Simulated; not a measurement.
Ag2O:
```cif
data_Ag4O2
_chemical_formula_sum 'Ag4 O2'
_space_group_name_H-M_alt 'P 1'
_space_group_IT_number 1
_cell_length_a 4.75658
_cell_length_b 4.75658
_cell_length_c 4.75658
_cell_angle_alpha 90.000
_cell_angle_beta 90.000
_cell_angle_gamma 90.000
loop_
_space_group_symop_operation_xyz
  'x, y, z'
loop_
_atom_site_label
_atom_site_type_symbol
_atom_site_fract_x
_atom_site_fract_y
_atom_site_fract_z
_atom_site_occupancy
Ag1 Ag 0.75000 0.75000 0.75000 1
Ag2 Ag 0.75000 0.25000 0.25000 1
Ag3 Ag 0.25000 0.25000 0.75000 1
Ag4 Ag 0.25000 0.75000 0.25000 1
O1 O 0.00000 0.00000 0.00000 1
O2 O 0.50000 0.50000 0.50000 1
```

Relaxed with r²SCAN. r²SCAN in a plane-wave PAW code gives a gap of 0.24 eV.

**Question.** What gap does HSE06 give on the same cell (PAW)?

**Answer.** 1.14 eV, 0.90 eV more. The hybrid was solved on a coarser mesh and at special points; its gap is the smallest among all of these.

```
k  v1 r²SCAN  c1 r²SCAN  v1 HSE06  c1 HSE06
-  ---------  ---------  --------  --------
Γ       0.00       0.24      0.00      1.14
R      -0.68       2.97       [?]       [?]
M      -0.81       2.45       [?]       [?]
X      -0.46       2.35       [?]       [?]
```

**Question.** Top valence (v1) and lowest conduction level (c1) in eV from each method's valence maximum (which need not be a listed point): supply the withheld HSE06 values.

**Answer.** 
- R, v1 HSE06: -0.75
- R, c1 HSE06: 3.78
- X, v1 HSE06: -0.47
- X, c1 HSE06: 3.30
- M, v1 HSE06: -0.86
- M, c1 HSE06: 3.35

Cost on shared cores: the r²SCAN run (SCF on a 6×6×6 mesh, then bands and DOS) roughly 70 core-seconds, the HSE06 run (SCF on 4×4×4, then a few points) about 4 core-minutes (a rough figure); the tasks are unlike.

Space group Pn-3m. The cell was relaxed with r²SCAN under the symmetry of its start; of distortions, only those at the zone centre were tested. No spin polarisation was allowed. Scalar-relativistic: spin–orbit coupling is off unless named, which matters more the heavier the elements.

Potentials: the later of the program's two PAW sets.
